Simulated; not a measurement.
Relaxed hypothetical Pd (diamond):

```xyz
4
Lattice="0.0000 5.6853 5.6853 2.8426 0.0000 2.8426 2.8426 2.8426 0.0000" Properties=species:S:1:pos:R:3 pbc="T T T"
Pd     4.2639     4.2639     4.2639
Pd     4.2639     7.1066     7.1066
Pd     2.8426     2.8426     2.8426
Pd     2.8426     5.6853     5.6853
```

A phonon eigenvector at L = (0.5, 0.0, 0.0) is frozen into this cell: atom i moves by Q times the vector below, so Q is the largest atomic displacement, in Å. The cell is held. (q is in reciprocal vectors of the primitive cell; the cell shown is doubled to hold the pattern.)

```csv
atom,x,y,z
Pd1,-0.577,0.577,0.577
Pd2,0.577,-0.577,-0.577
Pd3,0.577,-0.577,-0.577
Pd4,-0.577,0.577,0.577
```

Level of theory: PBEsol (plane waves to 420 eV, PAW, scalar-relativistic). k mesh 7×14×14 (Γ-centred), Fermi-Dirac smearing 0.05 eV. Energies are smeared free energies. With partly filled bands, energies and forces of such displacements shift with the k mesh and the smearing. Pd is run without spin polarisation. Pd was placed on the diamond prototype; in this space group it isn't among the measured cells at hand, so it is a hypothetical phase, unless it forms under other conditions; the measured ambient cells at hand have space group No. 225. Pd was relaxed with its symmetry unable to fall, and the cell is a saddle: other phonon modes, at L too, are imaginary. The zero of ΔE is the undisplaced structure. The last digit holds for this mesh only.

```json
[
 {"Q (Å)": "-0.1000", "ΔE (meV/cell)": "51.61"},
 {"Q (Å)": "-0.0833", "ΔE (meV/cell)": "35.43"},
 {"Q (Å)": "-0.0667", "ΔE (meV/cell)": "withheld"},
 {"Q (Å)": "-0.0500", "ΔE (meV/cell)": "12.48"},
 {"Q (Å)": "-0.0333", "ΔE (meV/cell)": "5.50"},
 {"Q (Å)": "-0.0167", "ΔE (meV/cell)": "1.37"},
 {"Q (Å)": "0.0000", "ΔE (meV/cell)": "0.00"},
 {"Q (Å)": "0.0167", "ΔE (meV/cell)": "1.37"},
 {"Q (Å)": "0.0333", "ΔE (meV/cell)": "5.50"},
 {"Q (Å)": "0.0500", "ΔE (meV/cell)": "12.48"},
 {"Q (Å)": "0.0667", "ΔE (meV/cell)": "withheld"},
 {"Q (Å)": "0.0833", "ΔE (meV/cell)": "35.43"},
 {"Q (Å)": "0.1000", "ΔE (meV/cell)": "51.61"}
]
```

Question: Fit an even polynomial form (powers 2, 4, 6) to the given rows and predict ΔE at Q = 0.0667.

Answer: Least squares on the 11 given rows: ΔE = (4915)·Q² + (34090)·Q⁴ + (-947900)·Q⁶, in meV/cell with Q in Å; root-mean-square residual 0.005 meV/cell. At 0.0667 the fit gives 22.46 meV/cell; the calculation gives 22.42 meV/cell, a difference of 0.04 (+0.2 %), which is of the size that rounding Q to four decimals brings and so says nothing against the fitted form. The quadratic term alone would give 21.87 meV/cell.

(For displaced atoms, the force is minus the slope of the energy, and its curvature is a force constant, which sets phonon frequencies.)
